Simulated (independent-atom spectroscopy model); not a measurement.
Angle-resolved photoemission from 0.58 nm W on SiO₂

Simulated: angle-resolved photoelectron peak ratio of a uniform film on a substrate, with effective attenuation lengths from TPP-2M inelastic mean free paths (nominal band gaps) corrected for elastic scattering by the single-scattering albedo, Dirac-Hartree-Slater cross sections, magic-angle geometry in the dipole approximation. Angles are from the surface normal. Film W (17.26 g/cm³) on SiO₂ (2.2 g/cm³), photon energy 1253.6 eV, peaks W 4d5/2 (film) and O 1s (substrate).

Attenuation lengths: 1.16 nm for the film peak in the film, 0.910 nm for the substrate peak in the film and 2.05 nm in the substrate.

The ratio is R = R∞·[1 − exp(−d/(L_f cos θ))]/exp(−d/(L_s cos θ)), with L_f and L_s the first two lengths and R∞ = 2.042 the ratio of the bulk signals, which holds the third.

```tsv
emission angle (°)	film/substrate ratio
0	1.52
10	1.56
20	1.66
30	1.87
40	2.25
45	2.55
50	2.98
55	3.61
```
